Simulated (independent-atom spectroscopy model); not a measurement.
Simulated ion backscattering from a thin film (Rutherford cross sections with L'Ecuyer screening, mean atomic weights, no energy loss or resonances); ideal resolution, and atoms about as light as the ion give no peak. Conditions: 1 MeV ⁴He ions, scattering angle 150°.

Task: Every element of the compound shows at least one peak. Which elements are present, and in what ratio?

| energy (keV) | relative intensity |
| --- | --- |
| 84 | 0.71 |
| 385 | 18.4 |
| 765 | 26.8 |
| 790 | 100.0 |

In this model the signal per atom, relative to the largest, is 0.00529 for the peak at 84, 0.0690 for the peak at 385, 0.803 for the peak at 765, 1.00 for the peak at 790.

Result: Li₄FeCu₃O₈. Assignments: 84 Li, 385 O, 765 Fe, 790 Cu. Intensity over signal per atom gives Li 0.71/0.00529 ≈ 130, O 18.4/0.0690 ≈ 270, Fe 26.8/0.803 ≈ 33, Cu 100.0/1.00 ≈ 100, in the ratio 4 : 8 : 1 : 3.
